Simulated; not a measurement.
**KZrO3: which magnetic state is lowest?**

Method: DFT r2SCAN, scalar-relativistic, plane waves, PAW.

```
K Zr O
1.0
     4.23829    0.00000    0.00000
     0.00000    4.23829    0.00000
     0.00000    0.00000    4.23829
K Zr O
1 1 3
Direct
  0.00000 0.00000 0.00000
  0.50000 0.50000 0.50000
  0.50000 0.50000 0.00000
  0.50000 0.00000 0.50000
  0.00000 0.50000 0.50000
```

```json
{
 "plane-wave cutoff": "500 eV",
 "Γ-centred k-mesh": "8×8×8",
 "occupation rule": "Gaussian smearing, 0.1 eV",
 "list of starting moments (μB, in atom order)": "0 0 1 1 1",
 "check for lower electronic states after the SCF": "off"
}
```

All runs keep this geometry, which isn't relaxed for the lowest state (largest force there 0.000 eV/Å, pressure -4.6 GPa; forces reach 0.04 eV/Å in another state) and needn't be a stable compound; relaxing each order can shift differences of a few meV. A propagation vector, in units of the reciprocal vectors, doubles the cell, which takes an equally dense mesh. r2SCAN tends to overstate moments in metals, so a weak moment here may be absent in the real material. Site moments are spin moments in atom-centred spheres that scale with the neighbour distance. The states are those that the runs reached from these starts; a lower one can exist.

Task: Order the starts by the energy of the state that they reach, lowest first.
A. no spin
B. ferromagnetic
C. antiferromagnetic, doubled cell, propagation vector (0, 0, 1/2)

Result: B (0.00 meV/atom), C (14.6 meV/atom), A (21.3 meV/atom).

```tsv
start	ends	energy above lowest (meV/atom)	site moments (μB)	gap on mesh (eV)	P (GPa)
no spin	non-magnetic	21.3	none over 0.05	metal	-5.0
ferromagnetic	ferromagnetic	0.00	O +0.35 (×3)	metal	-4.6
antiferromagnetic, doubled cell, propagation vector (0, 0, 1/2)	antiferromagnetic	14.6	O +0.13, O +0.24 (×2), O -0.13, O -0.24 (×2)	metal	-4.8
```

Symmetry holds off the tilts and polar distortions that many cubic perovskites undergo.

Cost: 3 runs of about 1.6 core-minutes in all, on Intel Xeon 6975P-C (Granite Rapids) (shared hosts).